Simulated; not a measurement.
# How far is this Ti₂Ag from the hull?

Computed with an electronic-structure code, DFT PBE, scalar-relativistic, plane waves, PAW. Settings: cutoff 420 eV, Γ-centred meshes spaced at most about 0.3 Å⁻¹, and about 0.25 Å⁻¹ or finer for metals (2π included), Gaussian smearing. No spin polarisation.

The zero of energy is the elements' standard structures at the same level; no fitted shifts are applied.

These are static total energies at zero pressure.

The competitors are the elements and 3 reference phases of this chemical system (from databases or known types: Ti2Ag, Ti3Ag, TiAg), relaxed at the same level; other known phases may be missing.

The candidate was reached from: HgI2 type (P4_2/nmc).

```cif
data_structure
_symmetry_space_group_name_H-M 'P 1'
_symmetry_Int_Tables_number 1
_cell_length_a 2.8006
_cell_length_b 2.8006
_cell_length_c 14.0972
_cell_angle_alpha 90.000
_cell_angle_beta 90.000
_cell_angle_gamma 90.000
_cell_volume 110.57
loop_
_atom_site_label
_atom_site_type_symbol
_atom_site_fract_x
_atom_site_fract_y
_atom_site_fract_z
_atom_site_occupancy
Ti1 Ti 0.50000 0.00000 0.18115 1
Ti2 Ti 0.50000 0.00000 0.68115 1
Ti3 Ti 0.00000 0.50000 0.31885 1
Ti4 Ti 0.00000 0.50000 0.81885 1
Ag1 Ag 0.50000 0.50000 0.00000 1
Ag2 Ag 0.00000 0.00000 0.50000 1
```

Q: Where does it stand against these competitors?

A: Not the lowest form: another structure of the same formula lies lower. Its formation energy is 0.141 eV/atom. The lowest competing phase at this composition is this:

```json
{"phase": "Ti2Ag", "space group": "I4/mmm (No. 139)", "source": "Materials Project", "share of atoms": "1.0000", "ΔE_f (eV/atom)": "-0.069"}
```

The candidate lies 0.21 eV/atom above this phase. The candidate matches no cell in the subsets of the Crystallography Open Database and the Materials Project at hand. A phase this far over the hull is unlikely to be made.
